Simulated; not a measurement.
CdSe:
```xyz
4
Lattice="4.3483 0.0000 0.0000 -2.1741 3.7657 0.0000 0.0000 0.0000 7.0879" Properties=species:S:1:pos:R:3 pbc="T T T"
Cd     2.1741     1.2552     0.0044
Cd     0.0000     2.5105     3.5483
Se     2.1741     1.2552     4.4270
Se     0.0000     2.5105     0.8830
```

Relaxed with HSE06. Special points in fractions of this cell's reciprocal vectors: Γ (0.000, 0.000, 0.000); M (0.500, 0.000, 0.000); K (0.333, 0.333, 0.000); A (0.000, 0.000, 0.500); L (0.500, 0.000, 0.500); H (0.333, 0.333, 0.500).

Task: List the band energies nearest the valence-band maximum at these points for plane-wave PAW HSE06.

Result: In eV from the valence-band maximum; about four levels below and three above (degenerate sets whole), none deeper than 8.9 eV; points with the same levels are listed once.

```json
[
 {"k": "Γ", "below": "-0.78 -0.78 -0.04 0.00 0.00", "above": "1.53 3.13 6.88 6.88"},
 {"k": "M", "below": "-2.69 -1.88 -1.33 -0.77", "above": "4.16 4.25 5.65"},
 {"k": "K", "below": "-3.10 -1.90 -1.90 -1.71", "above": "5.11 5.81 5.81"},
 {"k": "A", "below": "-0.40 -0.40 -0.40 -0.40", "above": "3.27 3.27 6.81 6.81"},
 {"k": "L", "below": "-1.37 -1.37 -1.36 -1.36", "above": "3.85 3.85 5.81 5.81"},
 {"k": "H", "below": "-2.47 -2.47 -1.13 -1.13", "above": "4.73 4.73 6.71 6.71"}
]
```

Space group P6_3mc (wurtzite). Symmetry was held in the HSE06 relaxation. The hybrid was solved on a coarse mesh, the path and, where they were found, the r²SCAN edge points; its band edges are the extreme levels among these. Scalar-relativistic: spin–orbit coupling is off unless named, which matters more the heavier the elements.

Potentials: the later of the program's two PAW sets.
